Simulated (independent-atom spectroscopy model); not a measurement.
Calculated: angle-resolved photoelectron peak ratio of a uniform film on a substrate, with effective attenuation lengths from TPP-2M inelastic mean free paths (nominal band gaps) corrected for elastic scattering by the single-scattering albedo, Dirac-Hartree-Slater cross sections, magic-angle geometry in the dipole approximation. Angles are from the surface normal. Film CeO₂ (6.64 g/cm³) on MgO (3.58 g/cm³), photon energy 1486.7 eV, peaks Ce 3d5/2 (film) and Mg 1s (substrate).

Attenuation lengths: 0.986 nm for the film peak in the film, 0.456 nm for the substrate peak in the film and 0.545 nm in the substrate.

Problem. The model is R = R∞·[1 − exp(−d/(L_f cos θ))]/exp(−d/(L_s cos θ)), with L_f and L_s the lengths of the film and substrate peaks in the film, and R∞ = 2.042 the ratio of the two bulk signals. How thick is the film?

```csv
emission angle (°),film/substrate ratio
0,1.14
10,1.17
20,1.26
30,1.43
40,1.76
45,2.03
50,2.41
55,3.00
```

Solution. d = 0.32 nm. At normal emission 1 − exp(−d/L_f) = 0.277 and exp(−d/L_s) = 0.496, which gives R ≈ 1.14.
